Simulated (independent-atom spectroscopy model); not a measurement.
Peak areas are calculated for a homogeneous solid (computed cross sections, dipole angular factors, TPP-2M paths, tabulated binding energies of the elements, no chemical shifts). The TPP-2M gap parameter is set to 0, which shortens the paths if the solid is an insulator. Listed are full shells bound by more than 14 eV, with kinetic energy above 150 eV and area above 1 % of the strongest (a doublet is listed only if both partners pass the cuts on binding and kinetic energy, and then whole if its stronger partner passes 1 %); Auger lines and the 2s levels of N, O and F are left out, and shallow levels are bands in real solids. Conditions: photon energy 1253.6 eV, 60° between source and analyser; density 5.65 g/cm³.

Q: Every element of the compound shows at least one peak. Which elements are present, and in what ratio?

```tsv
binding energy (eV)	relative intensity
23.1	7.6
24.4	3.9
35.5	10.8
37.6	5.5
43.8	4.0
63.2	5.3
155.8	47.8
157.7	32.8
227.9	70.9
231.1	48.6
298.8	49.7
310.6	25.1
392.0	18.8
394.0	57.0
411.6	28.3
506.3	20.1
532.0	100.0
```

In this model the signal per atom, relative to the largest, is 0.702 for the peak at 298.8, 1.00 for the peak at 227.9, 0.403 for the peak at 532.0.

A: Y₂Mo₂O₇. Assignments: 23.1 Y 4p3/2, 24.4 Y 4p1/2, 35.5 Mo 4p3/2, 37.6 Mo 4p1/2, 43.8 Y 4s, 63.2 Mo 4s, 155.8 Y 3d5/2, 157.7 Y 3d3/2, 227.9 Mo 3d5/2, 231.1 Mo 3d3/2, 298.8 Y 3p3/2, 310.6 Y 3p1/2, 392.0 Y 3s, 394.0 Mo 3p3/2, 411.6 Mo 3p1/2, 506.3 Mo 3s, 532.0 O 1s. Intensity over signal per atom gives Y 49.7/0.702 ≈ 71, Mo 70.9/1.00 ≈ 71, O 100.0/0.403 ≈ 250, in the ratio 2 : 2 : 7.
